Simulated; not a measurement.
The relaxed structure here is a generated cell of Ni: the first start was made by placing the elements on the sites of a structure type, and the end was not matched to a known phase here, so it may be hypothetical. Known forms of Ni include space group No. 225.

The end point of a relaxation of Ni. Calculation: r2SCAN (plane waves to 500 eV, PAW, scalar-relativistic).

```cif
data_Ni
_chemical_formula_sum 'Ni1'
_space_group_name_H-M_alt 'P 1'
_space_group_IT_number 1
_cell_length_a 2.39477
_cell_length_b 2.39477
_cell_length_c 2.39477
_cell_angle_alpha 109.471
_cell_angle_beta 109.471
_cell_angle_gamma 109.471
loop_
_space_group_symop_operation_xyz
  'x, y, z'
loop_
_atom_site_label
_atom_site_type_symbol
_atom_site_fract_x
_atom_site_fract_y
_atom_site_fract_z
_atom_site_occupancy
Ni1 Ni 0.00000 0.00000 0.00000 1
```

### Question
Find the space group and the Wyckoff positions (tolerance 0.01 Å).

### Answer
Space group Im-3m (No. 229); a = b = c = 2.765 Å, α = β = γ = 90.00°

```json
[
 {"atom": "Ni", "site": "2a", "symmetry": "m-3m", "x": "0.0000", "y": "0.0000", "z": "0.0000"}
]
```

This is the bcc (W type).

### Question
Give the shortest distances between elements (the closest pairs, up to four, under 3.6 Å).

### Answer
Ni–Ni 2.39 Å.

The volume per atom comes out as 10.57 Å³. The density is 9.22 g/cm³. The band gap is zero (metallic) and the density of states at the Fermi level is about 1.0 states/eV/atom (0.05 eV Fermi–Dirac broadening, 23×23×23 k-mesh). The magnetic moment is net 0.62 μB/atom, ferromagnetic.

Spin state reached: ferromagnetic (net 0.62 μB/atom), from parallel starting moments; other spin orders were not run from this start. r2SCAN tends to overstate moments in metals.

The run could not lower the symmetry of its start; a shaken copy of this end point relaxes with r2SCAN to P6₃/mmc (No. 194), 0.07 eV/atom lower.
